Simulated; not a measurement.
## Is this Ga2PN stable against decomposition?

All numbers below come from DFT PBE, scalar-relativistic, plane waves, PAW. All cells share a 420 eV cutoff and Γ-centred k meshes spaced at most about 0.3 Å⁻¹ (about 0.25 or finer for metals, 2π included). No spin polarisation.

The zero of energy is the elements' standard structures at the same level (N₂ as a molecule); no fitted shifts are applied. The references include black phosphorus.

These are static total energies at zero pressure. The reference form of P is held partly by dispersion forces, which this level lacks.

The competitors are the elements and 4 reference phases of this chemical system (from databases or known types: Ga2PN, GaN, GaP, P3N5), relaxed at the same level; other known phases may be missing.

The candidate was reached from: GaAgTe2 type (P-4m2).

```cif
data_structure
_symmetry_space_group_name_H-M 'P 1'
_symmetry_Int_Tables_number 1
_cell_length_a 3.5664
_cell_length_b 3.5664
_cell_length_c 5.0195
_cell_angle_alpha 90.000
_cell_angle_beta 90.000
_cell_angle_gamma 90.000
_cell_volume 63.84
loop_
_atom_site_label
_atom_site_type_symbol
_atom_site_fract_x
_atom_site_fract_y
_atom_site_fract_z
_atom_site_occupancy
Ga1 Ga 0.00000 0.50000 0.20807 1
Ga2 Ga 0.50000 0.00000 0.79193 1
P1 P 0.50000 0.50000 0.50000 1
N1 N 0.00000 0.00000 0.00000 1
```

The lowest competing mixture at this composition:

```json
{"phase": "GaN", "space group": "P6_3mc (No. 186)", "source": "Materials Project", "share of atoms": "0.5000", "ΔE_f (eV/atom)": "-0.443"}
{"phase": "GaP", "space group": "F-43m (No. 216)", "source": "Materials Project", "share of atoms": "0.5000", "ΔE_f (eV/atom)": "-0.432"}
```

Problem. What are the hull's energy here, the candidate's formation energy and its margin?

Solution. The hull lies at -0.438 eV/atom, the weighted sum of the last column. The candidate has -0.204 eV/atom, which is 0.23 eV/atom above it. The candidate matches no cell in the subsets of the Crystallography Open Database and the Materials Project at hand. A phase this far over the hull is unlikely to be made.
